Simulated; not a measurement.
FSi2:
```
FSi2
1.0
    3.86731     0.00000     0.00000
   -1.93365     3.34919     0.00000
    0.00000     0.00000    40.00000
Si F
4 2
Direct
  0.66667   0.33333   0.45196
  0.00000   0.00000   0.47066
  0.00000   0.00000   0.52934
  0.33333   0.66667   0.54804
  0.66667   0.33333   0.41188
  0.33333   0.66667   0.58812
```
Free-standing layer in the xy plane with vacuum along z and no interaction between images.

Relaxed with r²SCAN+D4.

Q: Tabulate the total density of states from DFT-r²SCAN+D4 with PAW potentials.

A: States/eV per cell of 6 atoms, means over 0.25 eV bins, energy of the bin centre from the valence-band maximum.

```
E (eV)  total
------  -----
-7.85    2.18
-7.60    2.12
-7.35    2.91
-7.10    3.56
-6.85    1.53
-6.60    0.00
-6.35    1.55
-6.10    7.63
-5.85   16.03
-5.60    7.66
-5.35    3.00
-5.10    2.47
-4.85    1.72
-4.60    1.25
-4.35    1.03
-4.10    0.93
-3.85    0.91
-3.60    1.41
-3.35    1.48
-3.10    1.46
-2.85    1.66
-2.60    3.39
-2.35    3.51
-2.10    4.60
-1.85    2.74
-1.60    1.61
-1.35    1.89
-1.10    1.50
-0.85    1.01
-0.60    0.64
-0.35    0.54
-0.10    0.39
0.15     0.00
0.40     0.00
0.65     0.00
0.90     0.00
1.15     0.00
1.40     0.65
1.65     0.95
1.90     1.57
2.15     2.26
2.40     2.20
2.65     4.10
2.90     2.92
3.15     2.21
3.40     1.88
3.65     3.06
3.90     2.09
4.15     3.58
4.40     3.24
4.65     2.44
4.90     3.29
5.15     2.78
5.40     2.06
5.65     2.12
5.90     1.58
6.15     2.78
```

Space group P-3m1 (diamond (111) sheet of 2 bilayers). The layer was typed in or built on a layer type; whether it exists free-standing was not checked. The r²SCAN+D4 relaxation kept the symmetry of its start; whether a distortion lowers the energy is not shown.

Potentials: the later of the program's two PAW sets.
